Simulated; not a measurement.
Input:

Input:
```yaml
crystal:
  lattice:
    - [3.6141420931, 0.0, 0.0]
    - [-1.8070710466, 3.1299388656, 0.0]
    - [0.0, 0.0, 45.0]
  periodic: [true, true, false]
  atoms:
    - { symbol: As, position: [0.3333333333, 0.6666666667, 0.3934605] }
    - { symbol: Ge, position: [0.6666666667, 0.3333333333, 0.4159095] }
    - { symbol: As, position: [0.6666666667, 0.3333333333, 0.4674273] }
    - { symbol: Mo, position: [0.0, 0.0, 0.5] }
    - { symbol: As, position: [0.6666666667, 0.3333333333, 0.5325727] }
    - { symbol: Ge, position: [0.6666666667, 0.3333333333, 0.5840905] }
    - { symbol: As, position: [0.3333333333, 0.6666666667, 0.6065395] }
kpoints:
  mp_grid: { grid: [12, 12, 1] }
basis: { xc_grid: 2 }
hamiltonian:
  xc: pbe
  pseudopotentials: { kind: paw }
scf:
  occupations: { method: gaussian, width: 0.05 }
relax:
  f_tol: 0.02
  max_steps: 150
  cell: {}
output:
  eigenvalues: true
```

Output (shortened):

```
Pseudopotential: As, paw, valence charge 15
Pseudopotential: Ge, paw, valence charge 14
Pseudopotential: Mo, paw, valence charge 14
Functional definition: PBE
Crystal: 7 atoms, lattice volume = 509.042 Å³
Basis set: ecut = 420 eV, 9811 PW (Γ), exchange–correlation on 50×50×640 points (8 copies of the dense FFT grid, shifted against one another)
Bands: 62, of which v1, the nominal top of the filled ones, is band 51 counted from 1 (50 counted from 0)
Symmetry: 12 space group operations
Space group: P-6m2 (ITA 187), of the structure as read, at distance tolerance 8.0e-5 Å
k-points: 19 of 144 (time reversal used)
SCF 1 converged in 10 iterations: F = -32970.126732 eV  dr2 = 5.37e-9
relax step   1: F+E_penalty+E_count = -32970.12673193 eV  Δ(F+E_penalty+E_count) = +0.000e0 eV  max|allowed force component| = 2.187e0 eV/Å  Δτ_max = 0.0000 Å  P = +10.792 N/m  Ω = 509.042 Å³  fix = [c, alpha, beta]  reactions: c +0.000 N/m  (10 SCF iters, …
Crystal: 7 atoms, lattice volume = 519.020 Å³
Basis set: ecut = 420 eV, 9991 PW (Γ), exchange–correlation on 50×50×640 points (8 copies of the dense FFT grid, shifted against one another)
SCF 2 converged in 10 iterations: F = -32970.694589 eV  dr2 = 2.36e-9
relax step   2: F+E_penalty+E_count = -32970.69458867 eV  Δ(F+E_penalty+E_count) = -5.679e-1 eV  max|allowed force component| = 3.364e-1 eV/Å  Δτ_max = 0.1945 Å  P = +3.712 N/m  Ω = 519.020 Å³  energy of the carried Pulay correction = -5.294e-4 eV  fix = [c, …
Crystal: 7 atoms, lattice volume = 528.179 Å³
Basis set: ecut = 420 eV, 10339 PW (Γ), exchange–correlation on 50×50×640 points (8 copies of the dense FFT grid, shifted against one another)
SCF 3 converged in 8 iterations: F = -32970.745817 eV  dr2 = 2.37e-7
relax step   3: F+E_penalty+E_count = -32970.74581691 eV  Δ(F+E_penalty+E_count) = -5.123e-2 eV  max|allowed force component| = 6.607e-1 eV/Å  Δτ_max = 0.1229 Å  P = -0.443 N/m  Ω = 528.179 Å³  energy of the carried Pulay correction = -1.006e-3 eV  fix = [c, …
Crystal: 7 atoms, lattice volume = 532.104 Å³
Basis set: ecut = 420 eV, 10411 PW (Γ), exchange–correlation on 50×50×640 points (8 copies of the dense FFT grid, shifted against one another)
SCF 4 converged in 7 iterations: F = -32970.770158 eV  dr2 = 2.57e-7
relax step   4: F+E_penalty+E_count = -32970.77015804 eV  Δ(F+E_penalty+E_count) = -2.434e-2 eV  max|allowed force component| = 7.565e-2 eV/Å  Δτ_max = 0.0432 Å  P = -0.422 N/m  Ω = 532.104 Å³  energy of the carried Pulay correction = -1.208e-3 eV  fix = [c, …
Crystal: 7 atoms, lattice volume = 530.166 Å³
Basis set: ecut = 420 eV, 10387 PW (Γ), exchange–correlation on 50×50×640 points (8 copies of the dense FFT grid, shifted against one another)
SCF 5 converged in 6 iterations: F = -32970.771283 eV  dr2 = 1.54e-7
relax step   5: F+E_penalty+E_count = -32970.77128337 eV  Δ(F+E_penalty+E_count) = -1.125e-3 eV  max|allowed force component| = 1.967e-2 eV/Å  Δτ_max = 0.0097 Å  P = -0.026 N/m  Ω = 530.166 Å³  energy of the carried Pulay correction = -1.109e-3 eV  fix = [c, …
Crystal: 7 atoms, lattice volume = 530.166 Å³
SCF 6 converged in 9 iterations: F = -32970.772442 eV  dr2 = 9.05e-12
relax step   6: F+E_penalty+E_count = -32970.77244217 eV  Δ(F+E_penalty+E_count) = -1.159e-3 eV  max|allowed force component| = 1.981e-2 eV/Å  Δτ_max = 0.0000 Å  P = -0.019 N/m  Ω = 530.166 Å³  fix = [c, alpha, beta]  reactions: c  0.000 N/m  stress off …
SCF converged after 9 iterations
Free energy (F): -32970.772442 eV
Harris-Foulkes:  -32970.772442 eV  (|F-HF|=9.66e-9)
Internal energy: -32970.772442 eV  (E = F + TS)
E sigma→0 (E₀):  -32970.772442 eV
Fermi energy:    -4.737962 eV
--- Per-component energies (eV) ---
  E_band       = -2906.641454
  E_kinetic    = 1073.762377
  E_local      = -584672.060148  (includes V_loc(G=0)·N_el)
  E_nonlocal   = -1700.490387
  E_hartree    = 291454.077698
  E_xc         = -649.896751
  E_vxc        = -673.069531  (∫ρ·V_xc dr)
  E_paw        = -14582.757876  (= ΣΔE_a)
  E_vpaw       = 157.059988  (= ΣTr[D̂ρ^β])
  E_aug_tail   = 0.000619  (compensation charges beyond the density's cutoff)
  E_ewald      = 276106.592025
  E_smearing   =  0.000000  (= −TS)
  E_closure    = 0.000000  (closes the sum)
  Σ components = -32970.772442   (vs F -32970.772442, Δ=0.00e0)
--- Forces (eV/Å), atoms counted from 1 ---
  atom   1  As     0.00000000     0.00000000     0.00367760
  atom   2  Ge     0.00000000     0.00000000    -0.01980839
  atom   3  As     0.00000000     0.00000000     0.01201566
  atom   4  Mo     0.00000000     0.00000000     0.00000000
  atom   5  As     0.00000000     0.00000000    -0.01201566
  atom   6  Ge     0.00000000     0.00000000     0.01980839
  atom   7  As     0.00000000     0.00000000    -0.00367760
  max |Σ_I F_I| component: 2.31e-17 eV/Å
--- 2D stress c σ (N/m, compression-positive) ---
       -0.018833       0.000000       0.000000
        0.000000      -0.018833       0.000000
        0.000000       0.000000       0.000000
  P = ½ c Tr σ = -0.0188 N/m
--- Band table (eV; the first three rows and the last of 19) ---
  k-point 0: bands = ["-65.7389", "-40.2857", "-40.2857", "-40.2384", "-40.2233", "-40.2033", "-40.2033", "-40.1934", "-40.1934", "-40.1934", "-40.1934", "-40.1655", "-40.1655", "-40.1524", "-40.1524", "-40.1524", "-40.1524", "-40.1461", "-40.1461", …
  k-point 1: bands = ["-65.7386", "-40.2866", "-40.2830", "-40.2382", "-40.2240", "-40.2048", "-40.2033", "-40.1934", "-40.1934", "-40.1931", "-40.1931", "-40.1651", "-40.1644", "-40.1525", "-40.1525", "-40.1524", "-40.1524", "-40.1477", "-40.1459", …
  k-point 2: bands = ["-65.7377", "-40.2889", "-40.2756", "-40.2374", "-40.2268", "-40.2082", "-40.2034", "-40.1934", "-40.1934", "-40.1924", "-40.1924", "-40.1636", "-40.1615", "-40.1527", "-40.1527", "-40.1525", "-40.1525", "-40.1515", "-40.1452", …
  k-point 18: bands = ["-65.7333", "-40.3129", "-40.2541", "-40.2399", "-40.2128", "-40.2101", "-40.2042", "-40.1914", "-40.1914", "-40.1908", "-40.1908", "-40.1597", "-40.1532", "-40.1532", "-40.1532", "-40.1532", "-40.1469", "-40.1442", "-40.1437", …
  ° read free of the cell's end (the report's vacuum.weakly_bound_levels)
--- Relaxed structure (5 steps of the walk, 5 accepted, 1 SCFs on fresh bases) ---
  F+E_penalty+E_count = -32970.77244217 eV   max|allowed force component| = 1.981e-2 eV/Å   (the final SCF, on the basis selected at the relaxed cell)
  cell:  # Å, volume = 530.1662 Å³
    - [3.6883698327084775, 2.946038926333637e-11, 0.0]
    - [-1.8441849163797523, 3.194221973662972, 0.0]
    - [0.0, 0.0, 45.0]
  atoms:
    - { symbol: As, position: [0.3333333333333332, 0.6666666666666666, 0.3869540658362697] }
    - { symbol: Ge, position: [0.6666666666666665, 0.33333333333333326, 0.41312207680702284] }
    - { symbol: As, position: [0.6666666666666665, 0.33333333333333326, 0.4674250752320684] }
    - { symbol: Mo, position: [-5.286776307823466e-17, -4.7580986768957165e-17, 0.49999999999999994] }
    - { symbol: As, position: [0.6666666666666665, 0.33333333333333326, 0.5325749247679316] }
    - { symbol: Ge, position: [0.6666666666666665, 0.33333333333333326, 0.5868779231929769] }
    - { symbol: As, position: [0.3333333333333332, 0.6666666666666666, 0.6130459341637302] }
```

Cost: around 8 core-minutes (rough) on shared cores.

The layer was typed in or built on a layer type; whether it exists free-standing was not checked. The cell was relaxed with PBE under the symmetry of its start; whether a distortion lowers the energy is not shown. No spin polarisation was allowed. Spin–orbit coupling is left out wherever it is not named.

Potentials: the later of the program's two PAW sets.

The program is a plane-wave DFT code.
